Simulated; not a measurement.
**Data sheet: CdSe (DFT)**

CdSe:
```
CELL_PARAMETERS angstrom
      0.00000     2.81380     2.81380
      2.81380     0.00000     2.81380
      2.81380     2.81380     0.00000
ATOMIC_POSITIONS crystal
  Cd 0.50000 0.50000 0.50000
  Se 0.00000 0.00000 0.00000
```

Space group Fm-3m (No. 225), rock salt; conventional cell a = 5.628 Å, b = 5.628 Å, c = 5.628 Å, α = 90.00°, β = 90.00°, γ = 90.00°.

Method: the unnamed program at the PBEsol level (PAW). Structure relaxed to zero pressure with the same functional. Other levels are named where they apply.

**Cell and energy**

- Volume per atom = 22.28 Å³
- Density = 7.13 g/cm³
- Formation energy from the elements (no fitted shifts) = -0.48 eV/atom

**Electronic structure**

* **Electronic character**: metallic (no gap)
* **Density of states at the Fermi level**: 0.18 states/eV per atom (mean over ±0.08 eV)

**Mechanics**

- Bulk modulus (Birch–Murnaghan fit): 711 kbar
- Pressure derivative B′: 4.8
- Elastic constants (relaxed ions, GPa): C11 = 125, C12 = 44.1, C44 = 26.5
- Mechanical stability: stable (all eigenvalues of C positive)
- Hill bulk and shear moduli: 71.1 and 31.5 GPa
- Young's modulus: 82.2 GPa
- Poisson's ratio: 0.31
- Debye temperature from the elastic constants: 248 K

**Phonons**

* **Highest zone-centre frequency**: 12.4 meV
* **Zone-centre stability**: no imaginary mode at Γ

This is a known high-pressure phase of the composition, computed here at zero pressure and temperature. Symmetry was held in the PBEsol relaxation. As this level gives no gap, shear constants depend on the k-mesh and smearing (Fermi–Dirac, 0.1 eV here). As this level gives no gap, phonon frequencies hold no LO–TO term and depend on the k-mesh and smearing (Fermi–Dirac, 0.1 eV here). The references are the lowest solids computed at this level, not always the standard phases. Scalar-relativistic: spin–orbit coupling is off unless named, which matters more the heavier the elements.

Potentials: the later of the program's two PAW sets.
